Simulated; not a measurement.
Starting cell, Mg2Sn (antifluorite type, space group Fm-3m):

```yaml
crystal:
  lattice:
    - [0.00000, 6.81611, 6.81611]
    - [3.40806, 3.40806, 6.81611]
    - [3.40806, 3.40806, 0.00000]
  atoms:
    - { symbol: Sn, position: [0.00000, 0.00000, 0.00000] }
    - { symbol: Sn, position: [0.50000, 0.00000, 0.00000] }
    - { symbol: Mg, position: [0.00000, 0.25000, 0.25000] }
    - { symbol: Mg, position: [0.50000, 0.25000, 0.25000] }
    - { symbol: Mg, position: [0.00000, 0.75000, 0.75000] }
    - { symbol: Mg, position: [0.50000, 0.75000, 0.75000] }
```

A phonon eigenvector at X = (0.5, 0.5, 0.0) is frozen into this cell: atom i moves by Q times the vector below, so Q is the largest atomic displacement, in Å. The cell is held. It is one choice among 2 degenerate patterns. (q is in reciprocal vectors of the primitive cell; the cell shown is doubled to hold the pattern.)

```json
[
 {"atom": "Mg3", "x": "0.000", "y": "-1.000", "z": "0.000"},
 {"atom": "Mg4", "x": "0.000", "y": "1.000", "z": "0.000"},
 {"atom": "Mg5", "x": "0.000", "y": "1.000", "z": "0.000"},
 {"atom": "Mg6", "x": "0.000", "y": "-1.000", "z": "0.000"}
]
```

Atoms not listed stay in place.

Level of theory: PBE (plane waves to 420 eV, PAW, scalar-relativistic). k mesh 12×12×12 (Γ-centred), Fermi-Dirac smearing 0.05 eV. Energies are smeared free energies. With partly filled bands, energies and forces of such displacements shift with the k mesh and the smearing. At this level the bands of Mg2Sn touch or barely overlap; measurements give the solid a gap. Mg2Sn was relaxed with its symmetry unable to fall. The zero of ΔE is the undisplaced structure.

```
Q (Å)   ΔE (meV/cell)  −dE/dQ from forces (eV/Å)
------  -------------  -------------------------
-0.100           39.8                      0.795
-0.083           27.6                      0.663
-0.067           17.7                      0.530
-0.050            9.9                      0.398
-0.033            4.4                      0.265
-0.017            1.1                      0.133
0.000             0.0                      0.000
0.017             1.1                     -0.133
0.033             4.4                     -0.265
0.050             9.9                     -0.398
0.067            17.7                     -0.530
0.083            27.6                     -0.663
0.100            39.8                     -0.795
```

What the scan shows:

The energy at Q = 0.100 Å comes out as 39.8 meV/cell. Space group of the distorted cell: Cmce (No. 64), lowered from Fm-3m. Symmetry of the curve: even: the same for both signs. Shape of the curve: a single well with its minimum at or next to zero displacement. Harmonic wavenumber from the curvature (finite differences): 149 cm⁻¹. Wavenumber by perturbation theory (DFPT, on another k mesh): 149 cm⁻¹.

The 13 points together took very roughly 23 core-minutes.

(A displaced cell: forces are minus the slopes of the energy, force constants its curvatures, and phonons follow from these.)
